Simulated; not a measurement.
### Question
Cd (hcp (Mg type), P6_3/mmc) is relaxed with plane-wave PAW PBEsol. What lattice parameters of the conventional cell result?

### Answer
a = 2.969 Å, c = 5.468 Å.

The PBEsol relaxation kept the symmetry of its start. Axis ratios of metals converge slowly with the k-mesh, so a and c are less sure than the volume.

Potentials: the earlier of the program's two PAW sets. The files were generated under PBE; for other functionals the program regenerates the frozen cores, and for LDA and PBEsol the local potential too.
